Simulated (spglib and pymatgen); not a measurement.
Film: HgTe, P3₂21 (No. 154), a = b = 4.6629 Å, c = 10.4080 Å, α = β = 90.00°, γ = 120.00°.

Substrate: Al2O3, R-3c, hexagonal axes (No. 167), a = b = 4.8050 Å, c = 13.1162 Å, α = β = 90.00°, γ = 120.00°; face (001).

How well do low-index faces of HgTe match Al2O3 (001)? Give a small common cell within about 3 % in length and 1 % in angle.

This is not unique; one that fits is lattice matching after Zur and McGill, cells up to 250 Å², about 3 % in length and 1 % in angle, strain as put on the film; geometry alone, chemistry at the interface ignored.

```
film face  film meshes  substrate meshes  area (Å²)  side 1 (Å)  side 2 (Å)  angle (°)  strain 1 (%)  strain 2 (%)
---------  -----------  ----------------  ---------  ----------  ----------  ---------  ------------  ------------
(001)                1                 1       20.0        4.81        4.81       60.0          +3.0          +3.0
(100)                4                10      200.0        4.81       41.61       90.0          +3.0          -0.0
(110)             none                 –          –           –           –          –             –             –
(012)             none                 –          –           –           –          –             –             –
```

Al2O3: The structure is the DFT-relaxed one (GGA, GGA+U or r2SCAN) of Materials Project entry mp-1143.

The structure is the DFT-relaxed one (GGA, GGA+U or r2SCAN) of Materials Project entry mp-1071269. (spglib and pymatgen; tolerance 0.01 Å.)
